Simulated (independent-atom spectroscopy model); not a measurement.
Model calculation of the refractive index n = 1 − δ + i β from Henke atomic scattering factors, independent atoms; the tables cover 30 eV to 30 keV.

The intended calculation: PmSm₃, density 7.296 g/cm³, photon energy 9251.7 eV.

Question: This was typed. What does the program do?

```yaml
formula: PmSm3
density: -7.296   # g/cm3
photon_energy: 9251.7   # eV
```

Answer: It refuses the input: density must be positive. The density has a minus sign. The sound input gives δ = 1.413e-05 and β = 2.461e-06.
